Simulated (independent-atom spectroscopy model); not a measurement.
## X-ray reflectivity of LiNbO₃ / CeO₂ / Sn / TiO₂ / GaN

Model calculation of the specular X-ray reflectivity by Parratt recursion with Névot-Croce roughness and Henke factors; no beam divergence or background; θ is the grazing angle of incidence, not 2θ. Photon energy 10000 eV; layers from the top.

```
 layer  density (g/cm³)  thickness (nm)  roughness of its top (nm)
LiNbO₃             4.53            3.16                       0.33
  CeO₂              7.2            3.36                       0.91
    Sn             7.26            24.6                       0.77
  TiO₂             3.89            8.72                       0.34
   GaN             6.15       substrate                       0.63
```

(θ (°), log₁₀ R): (0.070, -0.01), (0.090, -0.01), (0.110, -0.02), (0.130, -0.02), (0.150, -0.03), (0.170, -0.04), (0.190, -0.04), (0.210, -0.06), (0.230, -0.07), (0.250, -0.10), (0.270, -0.16), (0.290, -0.33), (0.310, -0.95), (0.330, -0.86), (0.350, -1.22), (0.370, -1.85), (0.390, -1.56), (0.410, -1.65), (0.430, -2.03), (0.450, -2.40), (0.470, -2.49), (0.490, -2.34), (0.510, -2.30), (0.530, -2.62), (0.550, -3.97), (0.570, -2.97), (0.590, -2.56), (0.610, -2.69), (0.630, -3.48), (0.650, -3.66), (0.670, -2.90), (0.690, -2.85), (0.710, -3.24), (0.730, -4.67), (0.750, -3.57), (0.770, -3.19), (0.790, -3.20), (0.810, -3.40), (0.830, -3.69), (0.850, -3.86)

The reflectivity stays below one half from 0.29° on. Away from its ends the grid shows 6 minima deeper than 0.02 in log₁₀ R, and log₁₀ R is -3.9 at 0.85°.
